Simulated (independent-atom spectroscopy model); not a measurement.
**X-ray reflectivity of WO₃ / Ru / V / SiO₂**

Model calculation of the specular X-ray reflectivity by Parratt recursion with Névot-Croce roughness and Henke factors; no beam divergence or background; θ is the grazing angle of incidence, not 2θ. Photon energy 6930.3 eV; layers from the top.

```
layer  density (g/cm³)  thickness (nm)  roughness of its top (nm)
  WO₃             6.13            4.63                       0.78
   Ru            11.09            15.8                       0.56
    V             5.65            32.4                       0.39
 SiO₂              2.2       substrate                       0.88
```

```csv
θ (°),log₁₀ R
0.07,-0.01
0.09,-0.02
0.11,-0.02
0.13,-0.02
0.15,-0.03
0.17,-0.03
0.19,-0.04
0.21,-0.04
0.23,-0.05
0.25,-0.05
0.27,-0.06
0.29,-0.06
0.31,-0.07
0.33,-0.08
0.35,-0.09
0.37,-0.10
0.39,-0.11
0.41,-0.13
0.43,-0.16
0.45,-0.19
0.47,-0.23
0.49,-0.29
0.51,-0.40
0.53,-0.57
0.55,-0.85
0.57,-1.27
0.59,-2.05
0.61,-2.71
0.63,-2.06
0.65,-1.99
0.67,-2.09
0.69,-2.10
0.71,-2.01
0.73,-1.94
0.75,-1.97
0.77,-2.13
0.79,-2.37
0.81,-2.52
0.83,-2.66
0.85,-3.15
0.87,-4.02
0.89,-2.80
0.91,-2.41
0.93,-2.31
0.95,-2.30
0.97,-2.25
0.99,-2.18
1.01,-2.19
1.03,-2.34
1.05,-2.63
```

The reflectivity stays below one half from 0.51° on. Away from its ends the grid shows 3 minima deeper than 0.02 in log₁₀ R, and log₁₀ R is -2.6 at 1.05°.
